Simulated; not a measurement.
Task: TaSi2 in space group P6_422 (No. 181; Ta on 3c, Si on 6i) is relaxed with PBE in a plane-wave PAW code. What lattice parameters of the conventional cell result?

Result: a = 4.807 Å, c = 6.596 Å.

Task: Give the free coordinates with the occupied sites.

Result: In one choice of origin and axes:

| atom | site | symmetry | x | y | z |
|---|---|---|---|---|---|
| Ta | 3c | 222 | 0.5000 | 0.0000 | 0.0000 |
| Si | 6i | ..2 | 0.1588 | 0.3175 | 0.0000 |

Task: Is it a metal or does it have a gap at this level?

Result: No gap at this level.

The workflow started from a Materials Project entry (that database holds measured and hypothetical structures alike); the Crystallography Open Database files this formula in space group No. 181, but the cells were not matched. Whether it is the stable phase at ambient conditions was not checked. Symmetry was held in the PBE relaxation; whether a distortion lowers the energy is not shown. No spin polarisation was allowed. Spin–orbit coupling is left out wherever it is not named.

Potentials: the earlier of the program's two PAW sets.
